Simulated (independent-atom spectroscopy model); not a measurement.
Electron backscattering and penetration of HgBr₂

Material: HgBr₂, density 6.096 g/cm³ (from a cell in the Crystallography Open Database). Simulated by single-scattering Monte Carlo in a thick homogeneous target (6000 tracks per energy, so values carry statistical noise): Dirac partial-wave elastic cross sections of free atoms and continuous slowing down by the Joy-Luo formula, without straggling or secondary electrons. Tracks are followed down to 3 % of the beam energy or 100 eV, whichever is larger.

Input settings:

```yaml
task: "sem"
elements: ["Hg", "Br"]
counts: [1, 2]
density: 6.096   # g/cm^3
beam_energy: [2, 3, 5]   # keV
tilt: 0   # deg
```

Beam tilt 0° from the normal.

| beam (keV) | backscatter coefficient | mean exit energy / beam energy | depth holding 99 % of tracks (nm) | median deposition depth (nm) | radius holding 90 % of exits (nm) |
| --- | --- | --- | --- | --- | --- |
| 2 | 0.39 | 0.72 | 58 | 16 | 25 |
| 3 | 0.39 | 0.72 | 97 | 28 | 46 |
| 5 | 0.39 | 0.73 | 190 | 57 | 98 |

Run: 0.26 s of CPU time on 1 thread of Intel(R) Xeon(R) Processor @ 2.60GHz (shared host), peak memory 0.87 GiB.
